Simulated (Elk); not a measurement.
## Turning relativity up and down in CdAu

```xyz
2
Lattice="3.3200 0.0000 0.0000 0.0000 3.3200 0.0000 0.0000 0.0000 3.3200" Properties=species:S:1:pos:R:3 pbc="T T T"
Cd    1.6600    1.6600    1.6600
Au    0.0000    0.0000    0.0000
```

The cell is entry 1510074 of the Crystallography Open Database, unrelaxed.

Level of theory: DFT with LDA, scalar-relativistic, in Elk 11.2.3 (with local patches); a Γ-centred 10×10×10 k mesh, Fermi–Dirac smearing of 0.054 eV, R·Kmax = 7.5, lmax = 8, sphere radii Cd 2.48, Au 2.67 bohr, no spin polarisation. all-electron APW+lo with Dirac cores.

Spin–orbit coupling is left out of the bands (the Dirac cores keep it), which matters for the heavy atoms. Elk's basis wasn't converged run by run.

The speed of light is multiplied by the factor in the first column at a fixed cell: 100 is the non-relativistic limit, and factors under 1 make relativity stronger than in nature. Core levels are depths below the Fermi level (valence top where gapped); d and s states are counted within 12 eV under the Fermi level.

| c/c0 | N(EF), interpolated DOS (states/eV/atom) | Au 5s (eV) | Au 4p splitting (eV) | centre of filled d (eV) | filled s in the sphere (e) | sphere electrons − Z, Au |
| --- | --- | --- | --- | --- | --- | --- |
| 0.75 | 0.36 | 137.0 | 225.60 | -3.13 | 1.17 | -0.942 |
| 0.85 | ? | 119.1 | 152.15 | -3.67 | ? | -0.999 |
| 1 | 0.26 | 106.0 | 97.30 | -4.42 | 0.68 | -1.055 |
| 100 | 0.25 | 82.3 | 0.01 | -5.85 | 0.43 | -1.093 |

(1) Fill in "filled s in the sphere (e)" for the row "0.85".

(2) Give the missing entry: row "0.85", column "N(EF), interpolated DOS (states/eV/atom)".

(3) One more run gave N(EF), interpolated DOS (states/eV/atom) = 0.25, Au 5s (eV) = 87.2, Au 4p splitting (eV) = 19.84, centre of filled d (eV) = -5.53, filled s in the sphere (e) = 0.47, sphere electrons − Z, Au = -1.091. By which factor was the speed of light scaled?

(4) How does the Au 4p splitting scale with c?

## Answers

(1) 0.89.

(2) 0.27.

(3) 2. The s level of the table deepens steadily as c falls, which places it among the rows.

(4) From c/c0 = 0.75 to 1 it falls from 225.60 to 97.30 eV, a power of c^-2.92. First-order theory gives c^−2; the excess comes from higher orders in (Z/c)², which pull the p1/2 state in.

Time and hardware: 5 timed runs behind this (inputs of 2 atoms) took 29 to 31 s of wall time each (median 31 s), on one thread of Arm Neoverse V2. Launch command: `OMP_NUM_THREADS=1 elk`. The hosts were shared with other jobs, which can slow a run.
